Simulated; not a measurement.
LiPS$_{3}$:
Space group C2/m (No. 12); a = 11.306 Å, b = 7.177 Å, c = 6.781 Å, α = γ = 90.00°, β = 126.23°

```tsv
atom	site	symmetry	x	y	z
Li	4g	2	0.0000	0.2421	0.0000
P	4i	m	0.1509	0.0000	0.7265
S	4h	2	0.5000	0.2814	0.5000
S	4i	m	0.1896	0.0000	0.0569
S	4i	m	0.1771	0.5000	0.2858
```
(The calculation used a cell of 10 atoms; values per cell refer to that cell.)

Relaxed at zero pressure with PBE in a plane-wave PAW code.

Problem. The volume is raised by 6 % and shape and atoms relax at that volume. What pressure results, and how do the axes share the change?

Solution. -0.4 GPa; a 0.4 %, b 0.7 %, c 5.0 %; the energy rises by 2 meV/atom.

Problem. The gap sampled on the k-mesh is 1.77 eV before. And after?

Solution. 1.76 eV.

Problem. Give the new structure.

Solution. 
Space group C2/m (No. 12); a = 11.353 Å, b = 7.225 Å, c = 7.119 Å, α = 90.00°, β = 126.33°, γ = 90.00°

```
atom  site  symmetry       x       y       z
----  ----  --------  ------  ------  ------
Li      4g         2  0.0000  0.2442  0.0000
P       4i         m  0.1477  0.0000  0.7221
S       4h         2  0.5000  0.2831  0.5000
S       4i         m  0.1797  0.0000  0.0320
S       4i         m  0.1755  0.5000  0.2759
```

The phase is kept; no other phase was compared at this pressure.

The workflow started from an entry of the Crystallography Open Database (COD). Its standing as an ambient phase is unchecked. Symmetry was held in the PBE relaxation; whether a distortion lowers the energy is not shown.

Potentials: the later of the program's two PAW sets.
